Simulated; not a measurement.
RhCl3 in space group C2/m (No. 12; Rh on 4g, Cl on 8j, Cl on 4i) under volume change, plane-wave PAW r²SCAN+D4, shape and atoms relaxed at each volume.

```
V (Å³/atom)  E − E(relaxed) (meV/atom)  P (GPa)  gap on the k-mesh (eV)
-----------  -------------------------  -------  ----------------------
20.136                            17.0     3.22                    1.73
20.800                             6.7     1.82                    1.79
21.464                               …        …                       …
22.128                             0.0     0.00                    1.83
22.792                               …        …                       …
23.455                             4.0    -0.83                    1.86
24.119                             7.7    -0.98                    1.88
```

Task: What belongs in the gaps?

Result: 
- 21.464, E − E(relaxed) (meV/atom): 1.5
- 21.464, P (GPa): 0.77
- 21.464, gap on the k-mesh (eV): 1.83
- 22.792, E − E(relaxed) (meV/atom): 1.1
- 22.792, P (GPa): -0.53
- 22.792, gap on the k-mesh (eV): 1.84

Task: What does a third-order Birch–Murnaghan fit give for V₀, B₀ and B′?

Result: V₀ = 22.14 Å³/atom, B₀ = 20.5 GPa, B′ = 11.8.

The workflow started from a Materials Project entry (that database holds measured and hypothetical structures alike); the Crystallography Open Database files this formula in space group No. 12, but the cells were not matched. Its standing as an ambient phase is unchecked. The r²SCAN+D4 relaxation kept the symmetry of its start; its stability against distortions is not shown here. No spin polarisation was allowed. Scalar-relativistic: spin–orbit coupling is off unless named, which matters more the heavier the elements.

Potentials: the later of the program's two PAW sets.
